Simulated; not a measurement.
## Relaxation of CmAs (NiAs-type structure), step by step

The computed numbers are results of PBEsol, scalar-relativistic (collinear spin) in a plane-wave PAW code at 420 eV, Γ-centred 6×6×4 mesh, 0.05 eV Gaussian smearing. The datasets are the program's generated set soft_2.

The start was a prototype's sites filled with these elements. The Crystallography Open Database lists the compound in space group Fm-3m (rock salt), so this is a trial structure.

```yaml
crystal:
  lattice:
    - [4.5972206198, 0.0, 0.0]
    - [-2.2986103099, 3.9813098436, 0.0]
    - [0.0, 0.0, 6.407400057]
  atoms:
    - { symbol: Cm, position: [0.0, 0.0, 0.0], spin: 7.46 }
    - { symbol: Cm, position: [0.0, 0.0, 0.5], spin: 7.46 }
    - { symbol: As, position: [0.3333333333, 0.6666666667, 0.25] }
    - { symbol: As, position: [0.6666666667, 0.3333333333, 0.75] }
basis:
  ecutwfc: 420
  ecutrho_ratio: 4
kpoints:
  mp_grid: { grid: [6, 6, 4] }
hamiltonian:
  xc: pbesol
scf:
  occupations: { method: gaussian, width: 0.05 }
  lower_state_search: "off"
output:
  forces: true
  stress: true
  eigenvalues: true
  populations: true
magnetization:
  spin_polarized: true
relax:
  f_tol: 0.04
  max_steps: 40
  cell: { stress_tol: 0.4, fix: [volume] }
checkpoint:
  read: start.run
```

Launched as:
```sh
dft run input.yaml --threads 4 --pin off --max-ram 8192MiB --backend cpu --events-out ev --progress --plain --runs-dir out
```

Positions (Å) and forces (eV/Å) at the first step:

```xyz
4
Lattice="4.597 0.000 0.000 -2.299 3.981 0.000 0.000 0.000 6.407" Properties=species:S:1:pos:R:3:forces:R:3 pbc="T T T"
Cm    0.000    0.000    0.000    0.000    0.000    0.000
Cm    0.000    0.000    3.204    0.000    0.000    0.000
As    0.000    2.654    1.602    0.000    0.000    0.000
As    2.299    1.327    4.806    0.000    0.000    0.000
```

Q: Where does the relaxation end?

A: After 4 further evaluations the energy is 234.3 meV/atom lower and the largest force component 0.000 eV/Å; space group P6_3/mmc. The volume was held, and the pressure there is -7.4 GPa, so this isn't the equilibrium cell.
```xyz
4
Lattice="4.290 0.000 0.000 -2.145 3.715 0.000 0.000 0.000 7.357" Properties=species:S:1:pos:R:3 pbc="T T T"
Cm    0.000    0.000    0.000
Cm    0.000    0.000    3.679
As    0.000    2.477    1.839
As    2.145    1.238    5.518
```

The course:

```csv
step,E − E(end) (meV/atom),largest force component (eV/Å),P (GPa),a (Å),b (Å),c (Å),accepted
1,234.29,0.000,-6.44,4.597,4.597,6.407,yes
2,103.23,0.000,-6.76,4.488,4.488,6.724,yes
3,26.18,0.000,-7.15,4.384,4.384,7.047,yes
4,4.68,0.000,-7.76,4.290,4.290,7.357,yes
5,0.00,0.000,-7.44,4.290,4.290,7.357,yes
```

Late in the path the plane-wave basis is renewed for the changed cell, which shifts energy and pressure at the same geometry (Pulay error), so rows before the renewal hold an offset.

The run read the state of its open shells from an earlier run, which isn't shown.

Step 2 in full:

```xyz
4
Lattice="4.488 0.000 0.000 -2.244 3.887 0.000 0.000 0.000 6.724" Properties=species:S:1:pos:R:3:forces:R:3 pbc="T T T"
Cm    0.000    0.000    0.000    0.000    0.000    0.000
Cm    0.000    0.000    3.362    0.000    0.000    0.000
As    0.000    2.591    1.681    0.000    0.000    0.000
As    2.244    1.296    5.043    0.000    0.000    0.000
```

Without a U the 5f levels of Cm lie too near the Fermi level, so their share of the states there, and what hangs on it, is overstated. Spin–orbit coupling, which matters for such heavy elements, is left out. No antiparallel order was tried. The k-mesh is coarse, so small energy differences aren't converged.

Cost: the PBEsol fixed-volume relaxation behind this (4 atoms in its input) took 64 s of wall time on 4 threads (processor not recorded). The program was a development build.
